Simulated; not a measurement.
Values for one crystal, relaxed and computed with PBEsol in a plane-wave PAW code; other levels are named.

```yaml
volume_per_atom: 14.45 Å³
electronic_character: metallic (no gap)
Bulk modulus (Birch–Murnaghan fit): 109 GPa
Pressure derivative B′: 4.5
Density of states at the Fermi level: 0.34 states/eV per atom (mean over ±0.08 eV)
Formation energy from the elements (no fitted shifts): -171 meV/atom
highest_zone_centre_frequency: 325 cm⁻¹
```

Q: Pick the material that matches.
A) AlNi, CsCl type
B) BePt, nearly CsCl type
C) AlNi, Cmcm (Al on 4c, Ni on 4c)
D) Al2Cu, I4/mcm (Cu on 4a, Al on 8h)

A: D, Al2Cu, I4/mcm (Cu on 4a, Al on 8h)

The PBEsol relaxation kept the symmetry of its start. The run is not spin-polarised. As this level gives no gap, phonon frequencies hold no LO–TO term and depend on the k-mesh and smearing (Fermi–Dirac, 0.1 eV here). The references are the lowest solids computed at this level, not always the standard phases.

Potentials: the earlier of the program's two PAW sets. The files were generated under PBE; for other functionals the program regenerates the frozen cores, and for LDA and PBEsol the local potential too.
